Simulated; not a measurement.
Here is the system:

Ba:
```
CELL_PARAMETERS angstrom
      0.00000     3.54582     3.55014
      2.51361     0.00000     3.55014
      2.51361     3.54582     0.00000
ATOMIC_POSITIONS crystal
  Ba 0.50000 0.50000 0.50000
```

This is the PBE-relaxed structure.

Task: All from the unnamed program at the PBE level (PAW), unless another level is named. Estimate the density of states at the Fermi level.

Result: 1.2 states/eV per atom (mean over ±0.08 eV).

Task: Give the gap with spin–orbit coupling.

Result: none (metallic).

Space group Fmmm (nearly bcc (W type)). The cell lies within 0.08 Å of space group Im-3m (bcc (W type)), so the lower symmetry may be a remainder of the relaxation. The cell was relaxed with PBE under the symmetry of its start. Scalar-relativistic: spin–orbit coupling is off unless named, which matters more the heavier the elements.

Potentials: the later of the program's two PAW sets.
